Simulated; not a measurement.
Energies of structures of GaC at several levels, each column relative to the first row (F-43m, cF8, zinc blende type), in eV/atom. Geometries are relaxed with r2SCAN (plane waves to 500 eV, PAW, scalar-relativistic) unless a column says relaxed; all runs are the program, PAW (cutoffs: PBE, relaxed 420 eV). Columns compare only within themselves.

```csv
structure,r2SCAN,"PBE, relaxed"
"F-43m, cF8, zinc blende type",0.00,0.00
"P6₃mc, hP4, wurtzite type",+0.02,+0.02
"Fm-3m, cF8, rock salt type",+0.26,+0.24
```

At PBE, relaxed the lowest of those computed is still F-43m, cF8, zinc blende type. Against r2SCAN, PBE moves these energy differences by -0.02 to 0.00 eV/atom and the volumes by +2.6 % to +2.7 %.

Each run could gain symmetry but not lose that of its start, so entries can be saddle points. All of these are generated cells (placed on structure types, drawn at random, substituted or restacked) that were not matched to a known phase here. The real structure of this composition may not be among these, and whether this composition forms is not checked here. Static energies at zero pressure. The runs use different k-meshes, so differences are rounded accordingly. No spin polarisation in the result.
